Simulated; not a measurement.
# Data sheet: Ce (DFT)

Ce:
```
Ce
1.0
    2.92104     0.00000     0.00000
    0.00000     2.92104     0.00000
    0.00000     0.00000     2.92104
Ce
1
Direct
  0.00000   0.00000   0.00000
```

Space group Pm-3m (No. 221), simple cubic; conventional cell a = b = c = 2.9210 Å, α = β = γ = 90.00°.

Method: the unnamed program at the PBE level (PAW). Structure relaxed to zero pressure with the same functional. Other levels are named where they apply.

Cell and energy:

| Item | Result |
|---|---|
| Volume per atom | 24.92 Å³ |
| Density | 9.34 g/cm³ |

Electronic structure:

| Item | Value |
|---|---|
| Electronic character | metallic (no gap) |
| Density of states at the Fermi level | 3.3 states/eV per atom (mean over ±0.08 eV) |
| Gap with spin–orbit coupling | none (metallic) |

Magnetism:

| Item | Value |
|---|---|
| Magnetic order | non-magnetic (starting moments vanished) |

Mechanics:

| Quantity | Result |
|---|---|
| Elastic constants (relaxed ions, GPa) | C11 = 87.9, C12 = 30.5, C44 = 53.3 |
| Mechanical stability | stable (all eigenvalues of C positive) |
| Hill bulk and shear moduli | 49.6 and 41.6 GPa |
| Young's modulus | 97.5 GPa |
| Poisson's ratio | 0.17 |
| Debye temperature from the elastic constants | 237 K |

Phonons:

| Item | Result |
|---|---|
| Dynamical stability on the path | unstable, down to 63i cm⁻¹ |

The cell is a constructed one: a structure type filled with these elements; neither database checked (COD, Materials Project) lists it. It is not the phase usual at ambient conditions (space group No. 225). The cell was relaxed with PBE under the symmetry of its start. The workflow began spin-polarised and lost its moments. The 4f shell is in the valence. No Hubbard U is applied. As this level gives no gap, shear constants depend on the k-mesh and smearing (Fermi–Dirac, 0.1 eV here). As this level gives no gap, phonon frequencies hold no LO–TO term and depend on the k-mesh and smearing (Fermi–Dirac, 0.1 eV here). Spin–orbit coupling is left out wherever it is not named.

Potentials: the later of the program's two PAW sets.
